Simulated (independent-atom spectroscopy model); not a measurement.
Calculated thin-foil intensities (RBEB ionisation, xraylib yields and rates) for an ideal detector. Only a fixed set of main lines is modelled (Kα, Kβ; from Sc Lℓ, Lη, Lα, Lβ1-4,6,15, Lγ1-3; from Gd Mα and Mβ, which are rough), and Siegbahn partners within 80 eV are merged at their weighted mean. Lines under 0.5 % are left out. Conditions: 300 keV beam, spectrum up to 20 keV.

**Question.** Which composition gives this spectrum?

```tsv
energy (keV)	relative intensity
0.678	4.6
0.693	1.2
0.776	52.6
0.791	15.0
0.866	2.9
1.686	3.9
1.762	1.5
1.922	100.0
1.996	42.7
2.035	0.61
2.068	6.4
2.078	0.51
2.347	0.87
6.925	66.7
7.649	9.0
14.933	60.8
16.734	9.8
17.013	1.3
```

In this model the signal per atom, relative to the largest, is 1.00 for the peak at 6.925, 0.999 for the peak at 1.922.

A. Y₂Co₇
B. Y₂Co₁₇
C. YCo₃
D. Y₃Co₂

**Answer.** D. Assignments: 0.678 Co Lℓ, 0.693 Co Lη, 0.776 Co Lα1,2, 0.791 Co Lβ1, 0.866 Co Lβ3,4, 1.686 Y Lℓ, 1.762 Y Lη, 1.922 Y Lα1,2, 1.996 Y Lβ1, 2.035 Y Lβ6, 2.068 Y Lβ3,4, 2.078 Y Lβ2,15, 2.347 Y Lγ2,3, 6.925 Co Kα1,2, 7.649 Co Kβ1,3, 14.933 Y Kα1,2, 16.734 Y Kβ1,3, 17.013 Y Kβ2. Intensity over signal per atom gives Co 66.7/1.00 ≈ 67, Y 100.0/0.999 ≈ 100, in the ratio 2 : 3.
